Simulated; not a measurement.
Be12W:
```xyz
13
Lattice="-3.5975 3.5975 2.0975 3.5975 -3.5975 2.0975 3.5975 3.5975 -2.0975" Properties=species:S:1:pos:R:3 pbc="T T T"
Be     0.0000     2.5232     0.0000
Be     0.0000     4.6717     0.0000
Be     1.7987     1.7987     1.0488
Be     1.7987    -1.7987     1.0488
Be     4.6717     0.0000     0.0000
Be     2.5232     0.0000     0.0000
Be     3.5975     2.0841     0.0000
Be     0.0000     1.5134     2.0975
Be    -1.7987     1.7987     1.0488
Be     1.7987     1.7987    -1.0488
Be     2.0841     3.5975     0.0000
Be     1.5134     0.0000     2.0975
W      0.0000     0.0000     0.0000
```

Relaxed with r²SCAN. Special points in fractions of this cell's reciprocal vectors: Γ (0.000, 0.000, 0.000); X (0.000, 0.000, 0.500); M (-0.500, 0.500, 0.500); Z (0.335, 0.335, -0.335); Z0 (-0.335, 0.665, 0.335); P (0.250, 0.250, 0.250); N (0.000, 0.500, 0.000).

Q: List the band energies nearest the Fermi level at these points for DFT-r²SCAN with spin–orbit coupling with PAW potentials.

A: In eV from the Fermi level; about four levels below and three above (degenerate sets whole), none deeper than 8.9 eV; points with the same levels are listed once.

```tsv
k	below	above
Γ	-2.00 -2.00 -0.49 -0.49	0.96 0.96 2.57 2.57
X	-0.24 -0.24 -0.19 -0.19	0.33 0.33 0.37 0.37
M	-2.54 -2.54 -2.47 -2.47	0.59 0.59 0.68 0.68
Z	-1.51 -1.51 -0.84 -0.84	0.68 0.68 2.02 2.02
P	-0.66 -0.66 -0.50 -0.50	1.00 1.00 2.86 2.86
N	-1.14 -1.14 -0.24 -0.24	0.33 0.33 0.52 0.52
```

Space group I4/mmm. The first step of the workflow began from a Materials Project structure, measured or hypothetical; the Crystallography Open Database copy checked does not list it. Its standing as an ambient phase is unchecked. The r²SCAN relaxation kept the symmetry of its start; its stability against distortions is not shown here. The run is not spin-polarised.

Potentials: the later of the program's two PAW sets.
